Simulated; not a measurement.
RbHoS2:
```
RbHoS2
1.0
    2.00683     1.15865     7.53164
   -2.00683     1.15865     7.53164
    0.00000    -2.31729     7.53164
Ho S Rb
1 2 1
Cartesian
  0.00000   0.00000  11.29746
  0.00000   0.00000   5.21027
  0.00000   0.00000  17.38465
  0.00000   0.00000   0.00000
```
Starting moments (μB, in the order of the atoms Ho S S Rb): 3.8 0.1 0.1 0.0.

x, y and z are the axes in which the lattice vectors are written.

Question: Give the high-frequency dielectric tensor and the Born effective charge tensors of the independent atoms from DFPT, plane-wave PAW PBEsol.

Answer: 
ε∞:
```
6.97  0.00  0.00
0.00  6.97  0.00
0.00  0.00  4.48
```
Z* of atom 1 (Ho), rows: field, columns: displacement, in e:
```
4.06  0.00  0.00
0.00  4.06  0.00
0.00  0.00  1.51
```
Z* of atom 2 (S), rows: field, columns: displacement, in e:
```
-2.55   0.00   0.00
 0.00  -2.55   0.00
 0.00   0.00  -1.72
```
Z* of atom 4 (Rb), rows: field, columns: displacement, in e:
```
1.04  0.00  0.00
0.00  1.04  0.00
0.00  0.00  1.94
```

Static charges for comparison (Bader): Ho1 +1.76, S2 -1.26, Rb4 +0.77 e. Born charges measure polarisation by displacement and can exceed these by far.

Space group R-3m. The workflow started from an entry of the Crystallography Open Database (COD, 293 K). Its standing as an ambient phase is unchecked. Symmetry was held in the PBEsol relaxation; its stability against distortions is not shown here. Magnetic state: ferromagnetic, the only order run, not a proven ground state. The cell computed holds one magnetic atom, so no antiferromagnetic order was within reach. The 4f shell is in the valence, and the state reached may lie above the lowest one. No Hubbard U is applied. Scalar-relativistic: spin–orbit coupling is off unless named, which matters more the heavier the elements.

Potentials: the later of the program's two PAW sets.
